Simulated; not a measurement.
# IrPt3: two-dimensional strain map

All numbers below come from an electronic-structure code, DFT PBE, scalar-relativistic, plane waves, PAW. The runs took a 420 eV cutoff, a Γ-centred 12×12×12 mesh and Gaussian smearing (0.15 eV). Spin–orbit coupling is left out, which can shift energies with elements as heavy as these. No spin polarisation. Energies are free energies at this smearing, counted from the undisturbed cell; pressure is positive in compression.

The undisturbed cell (relaxed at this level; with this scan's settings it stands at 0.1 GPa; it needn't be the usual structure):

```
CELL_PARAMETERS angstrom
3.94466 0.00000 0.00000
0.00000 3.94466 0.00000
0.00000 0.00000 3.94466
ATOMIC_POSITIONS crystal
Ir 0.00000 0.00000 0.00000
Pt 0.00000 0.50000 0.50000
Pt 0.50000 0.00000 0.50000
Pt 0.50000 0.50000 0.00000
```

The cell is strained by p along both x and y and by q along z, fractional coordinates fixed. Points are written (p, q).

Energy above the undisturbed cell in meV/atom (a dash: not computed):

```
 p \ q  -0.050  -0.025  0.000  0.025  0.050
-0.050       ?   250.8  171.1      ?   98.2
-0.025   156.1    82.3      –      –      –
 0.000       –       –    0.0      –      –
```

(1) Fill in the withheld energies.

Answers

(1) (-0.050, -0.050): 366.5; (-0.050, 0.025): 121.9.

Run times: 8 of the runs behind this (PBE single point; inputs of 4 atoms) needed 7.2 to 17 s of wall time each (median 16 s), on one thread (processor not recorded). The program was a development build.
